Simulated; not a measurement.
## CsCl-type ThTe

Level of theory: DFT, PBEsol, scalar-relativistic, no spin polarisation; plane waves to 420 eV with PAW datasets, Γ-centred 8×8×8 mesh, 0.05 eV Gaussian smearing. The datasets are the program's generated set soft_2.

```xyz
2
Lattice="3.8037 0.0000 0.0000 0.0000 3.8037 0.0000 0.0000 0.0000 3.8037" Properties=species:S:1:pos:R:3 pbc="T T T"
Th    0.0000    0.0000    0.0000
Te    1.9018    1.9018    1.9018
```

The start was a prototype's sites filled with these elements; the Crystallography Open Database holds the compound in this structure.

The cell has space group Pm-3m (read at 0.01 Å). In it the stress is 0.03, 0.03, 0.03, 0.00, 0.00, 0.00 GPa and the largest force component 0.000 eV/Å. Each change below starts from this cell, without further relaxation. Stress is in GPa, positive in compression, in the order xx, yy, zz, yz, xz, xy; energies are counted from the cell above and are free energies with the smearing's entropy, which match forces and stress in a metal.

What happens when atom 1 (Th) is moved by 0.05 Å along x?

The energy changes by 5.8 meV per cell, and the force on it along the shift is -0.231 eV/Å (−F/u = 4.63 eV/Å²). Stress: 0.08, 0.11, 0.11, 0.00, 0.00, 0.00.
```tsv
atom	Fx (eV/Å)	Fy	Fz
Th1	-0.231	0.000	0.000
Te2	0.231	0.000	0.000
```
In a harmonic crystal the energy would rise by −½F·u = ½ × 4.63 × 0.05² eV = 5.8 meV, which matches.

A single strain component, atoms carried along, gave the stress 3.64, 1.17, 1.17, 0.00, 0.00, 0.00. Which component, and about how large?

An engineering strain of -2 % in xx; the energy changes by 12.4 meV per cell.

Scalar-relativistic only: spin–orbit splittings of the heavy atoms' levels are missing.

Run times: 3 timed runs behind this (PBEsol single point; inputs of 2 atoms) needed 1.8 to 2.6 s of wall time each, on 4 threads (processor not recorded). The program was a development build.
